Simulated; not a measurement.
### Question
LiNbO$_{3}$ in space group R-3c (No. 167; Li on 6a, Nb on 6b, O on 18e) is relaxed with PBEsol in a plane-wave PAW code. What lattice parameters of the conventional cell result?

### Answer
a = 5.182 Å, c = 13.648 Å.

### Question
Give the free coordinates with the occupied sites.

### Answer
In one choice of origin and axes:

```
atom  site  symmetry       x       y       z
----  ----  --------  ------  ------  ------
Li      6a        32  0.0000  0.0000  0.2500
Nb      6b       -3.  0.0000  0.0000  0.0000
O      18e        .2  0.6204  0.6204  0.2500
```

### Question
Is it a metal or does it have a gap at this level?

### Answer
A gap of 2.55 eV, indirect.

The first step of the workflow began from a Materials Project structure, measured or hypothetical; the Crystallography Open Database files this formula in space group No. 167, but the cells were not matched. It is not the phase usual at ambient conditions (space group No. 161). The cell was relaxed with PBEsol under the symmetry of its start; whether a distortion lowers the energy is not shown. No spin polarisation was allowed. Scalar-relativistic: spin–orbit coupling is off unless named, which matters more the heavier the elements.

Potentials: the later of the program's two PAW sets.
